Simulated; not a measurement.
**LiVO₂F₂: computed property card**

LiVO2F2:
```
CELL_PARAMETERS angstrom
      6.22939     0.00000     0.00000
      0.00000     3.46446     0.00000
     -2.32920     0.00000     6.21925
ATOMIC_POSITIONS crystal
  Li 0.31893 0.24309 0.79953
  Li 0.68107 0.74309 0.20047
  V  0.15139 0.22568 0.23354
  V  0.84861 0.72568 0.76646
  O  0.09711 0.74412 0.15464
  O  0.90289 0.24412 0.84536
  O  0.29707 0.22687 0.47851
  O  0.70293 0.72687 0.52149
  F  0.14310 0.74910 0.74739
  F  0.85690 0.24910 0.25261
  F  0.61547 0.75213 0.88532
  F  0.38453 0.25213 0.11468
```

Space group P2_1 (No. 4); conventional cell a = 6.2294 Å, b = 3.4645 Å, c = 6.6411 Å, α = γ = 90.00°, β = 110.53°.

Method: HSE06 in a plane-wave PAW code. Geometry: relaxed at this level of theory. Other levels are named where they apply.

**Cell and energy**

```json
{
 "volume_per_atom": "11.19 Å³",
 "density": "3.16 g/cm³"
}
```

**Electronic structure**

```json
{
 "band_gap": "3.76 eV (indirect)",
 "valence_band_maximum": "on the D–B line, 34 % of the way from D (k = 0.000, 0.328, -0.500 in fractions of the reciprocal vectors)",
 "conduction_band_minimum": "at Y2 (k = -0.500, 0.000, 0.000 in fractions of the reciprocal vectors)",
 "smallest_direct_gap_on_the_standard_path": "4.30 eV"
}
```

The first step of the workflow began from a Materials Project structure, measured or hypothetical; the Crystallography Open Database copy checked does not list it. Its standing as an ambient phase is unchecked. The cell lies within 0.15 Å of space group P2_1/m; the HSE06 relaxation started almost at that higher symmetry and moved away from it. Symmetry was held in the HSE06 relaxation; its stability against distortions is not shown here. The run is not spin-polarised. The hybrid was solved on a coarse mesh, the path and, where they were found, the r²SCAN edge points; its band edges are the extreme levels among these.

Potentials: the later of the program's two PAW sets.
